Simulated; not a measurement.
# Computed properties of As

As in space group I4_132 (No. 214; As on 8a), a = 6.9080 Å, b = 6.9080 Å, c = 6.9080 Å, α = 90.00°, β = 90.00°, γ = 90.00°; the cell used has 4 atoms.

Space group I4_132 (No. 214); conventional cell a = 6.9080 Å, b = 6.9080 Å, c = 6.9080 Å, α = 90.00°, β = 90.00°, γ = 90.00°.

Method: DFT-PBEsol with PAW potentials. The cell and atoms are relaxed at this level. Other levels are named where they apply.

### Cell and energy

```yaml
volume_per_atom: 41.21 Å³
density: 3.02 g/cm³
```

### Electronic structure

```yaml
electronic_character: metallic (no gap)
Density of states at the Fermi level: 0.51 states/eV per atom (mean over ±0.08 eV)
Gap with spin–orbit coupling: none (metallic)
```

### Mechanics

```yaml
Bulk modulus (Birch–Murnaghan fit): 32.3 GPa
Pressure derivative B′: 3.3
Elastic constants (relaxed ions, GPa): C11 = 29.5, C12 = 32.9, C44 = 0.3
mechanical_stability: unstable (C has a negative eigenvalue)
```

### Phonons

```yaml
highest_zone_centre_frequency: 23.9 meV
zone_centre_stability: unstable, softest mode 81i cm⁻¹
```

The start of the workflow was typed in or built on a structure type; neither database checked (COD, Materials Project) lists it. It is not the phase usual at ambient conditions (space group No. 166). Symmetry was held in the PBEsol relaxation. The volume moved by 54 % from the start of the relaxation. As this level gives no gap, shear constants depend on the k-mesh and smearing (Fermi–Dirac, 0.1 eV here). As this level gives no gap, phonon frequencies hold no LO–TO term and depend on the k-mesh and smearing (Fermi–Dirac, 0.1 eV here). Spin–orbit coupling is left out wherever it is not named.

Potentials: the earlier of the program's two PAW sets. The files were generated under PBE; for other functionals the program regenerates the frozen cores, and for LDA and PBEsol the local potential too.
